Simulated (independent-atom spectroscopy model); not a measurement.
## X-ray reflectivity of Co / Al₂O₃

Model calculation of the specular X-ray reflectivity by Parratt recursion with Névot-Croce roughness and Henke factors; no beam divergence or background; θ is the grazing angle of incidence, not 2θ. Photon energy 8047.8 eV; layers from the top.

| layer | density (g/cm³) | thickness (nm) | roughness of its top (nm) |
| --- | --- | --- | --- |
| Co | 8.39 | 35 | 0.31 |
| Al₂O₃ | 3.95 | substrate | 0.74 |

| θ (°) | log₁₀ R |
| --- | --- |
| 0.08 | -0.03 |
| 0.11 | -0.04 |
| 0.14 | -0.05 |
| 0.17 | -0.06 |
| 0.2 | -0.08 |
| 0.23 | -0.09 |
| 0.26 | -0.11 |
| 0.29 | -0.14 |
| 0.32 | -0.18 |
| 0.35 | -0.25 |
| 0.38 | -0.41 |
| 0.41 | -0.69 |
| 0.44 | -0.94 |
| 0.47 | -1.19 |
| 0.5 | -1.25 |
| 0.53 | -1.55 |
| 0.56 | -1.64 |
| 0.59 | -1.63 |
| 0.62 | -1.92 |
| 0.65 | -2.05 |
| 0.68 | -1.94 |
| 0.71 | -2.11 |
| 0.74 | -2.41 |
| 0.77 | -2.30 |
| 0.8 | -2.27 |
| 0.83 | -2.53 |
| 0.86 | -2.71 |
| 0.89 | -2.54 |
| 0.92 | -2.57 |
| 0.95 | -2.86 |
| 0.98 | -2.94 |
| 1.01 | -2.78 |
| 1.04 | -2.85 |
| 1.07 | -3.13 |
| 1.1 | -3.15 |
| 1.13 | -3.00 |
| 1.16 | -3.09 |
| 1.19 | -3.35 |
| 1.22 | -3.35 |
| 1.25 | -3.22 |
| 1.28 | -3.30 |
| 1.31 | -3.54 |
| 1.34 | -3.54 |
| 1.37 | -3.43 |
| 1.4 | -3.50 |
| 1.43 | -3.71 |
| 1.46 | -3.72 |
| 1.49 | -3.62 |
| 1.52 | -3.68 |
| 1.55 | -3.86 |
| 1.58 | -3.90 |
| 1.61 | -3.81 |
| 1.64 | -3.85 |
| 1.67 | -4.01 |
| 1.7 | -4.06 |
| 1.73 | -3.99 |
| 1.76 | -4.01 |
| 1.79 | -4.15 |
| 1.82 | -4.21 |
| 1.85 | -4.16 |

The reflectivity stays below one half from 0.38° on. Away from its ends the grid shows 11 minima deeper than 0.02 in log₁₀ R, and log₁₀ R is -4.2 at 1.85°.
